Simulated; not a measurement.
Input and command of a calculation (plane waves; scalar-relativistic PAW potentials unless the input names others):

```yaml
crystal:
  lattice:
    - [0.0, 4.5796568831, 4.5796568831]
    - [4.5796568831, 0.0, 4.5796568831]
    - [4.5796568831, 4.5796568831, 0.0]
  atoms:
    - { symbol: In, position: [0.75, 0.75, 0.75] }
    - { symbol: Pb, position: [0.0, 0.0, 0.0] }
    - { symbol: Br, position: [0.8762876849, 0.3745707717, 0.3745707717] }
    - { symbol: Br, position: [0.3745707717, 0.3745707717, 0.3745707717] }
    - { symbol: Br, position: [0.3745707717, 0.8762876849, 0.3745707717] }
    - { symbol: Br, position: [0.3745707717, 0.3745707717, 0.8762876849] }
basis:
  ecutwfc: 420
kpoints:
  mp_grid: { grid: [8, 8, 8] }
hamiltonian:
  xc: pbe
scf:
  occupations: { method: gaussian, width: 0.1 }
  max_iter: 2
output:
  forces: true
  eigenvalues: true
  stress: true
relax:
  adjacent_minimum: "off"
  f_tol: 0.01
  max_steps: 80
  cell: { stress_tol: 0.05 }
```

```bash
dft run input.yaml --threads 1 --pin off --max-ram 2560MiB --backend cpu --events-out ev --progress --plain --runs-dir out
```

Abridged log:
```
Basis set: ecut = 420 eV, 3719 PW (Γ), exchange–correlation on 90×90×90 points (8 copies of the dense FFT grid, shifted against one another)
Bands: 34, of which v1, the nominal top of the filled ones, is band 28 counted from 1 (27 counted from 0)
Symmetry: 24 space group operations
k-points: 29 of 512 (time reversal used)
SCF iter   1: F=—  HF=-28636.478677 eV  |F-HF|=—  |Δ(HF+E_count)|=         —  Δρ=7.36e-3  dr2=3.62e-1  ethr=1.77e-3  ⟨swp⟩=6.0  Hψ=11281  notcnv=0
SCF iter   2: F=—  HF=-28636.433763 eV  |F-HF|=—  |Δ(HF+E_count)|=   4.49e-2  Δρ=3.97e-3  dr2=1.31e-1  ethr=6.59e-4  ⟨swp⟩=4.9  Hψ=5807  notcnv=0
```

Task: Find the fault.

Result: The fault is too few SCF iterations (scf.max_iter: not typed → 2, the first being the value of the sound run). Setting it back cures it. The log, from which this was withheld above, says: «Error: did not converge after 2 iterations: dr2 = 1.31e-1 (threshold 1.00e-7), under the density mixer `msr1`, which `scf.mixing.algorithm: auto` chose by the deck's other keys (type `scf.mixing.algorithm: msr1` to keep it); raise `scf.max_iter`, which need not help a stalled SCF, or adjust the mixing (`scf.mixing`) or, under a smearing, its width (`scf.occupations.width` …» The run stopped without converging. A reference run from the same start on usual settings converged, and the end of its own relaxation has pressure 0.02 GPa, largest force 0.004 eV/Å, no gap on the mesh.

Time: 8.9 s on 1 thread of Oxide Virtual Turin-like Processor (Zen 5), with other jobs on the host, peak memory 0.49 GiB.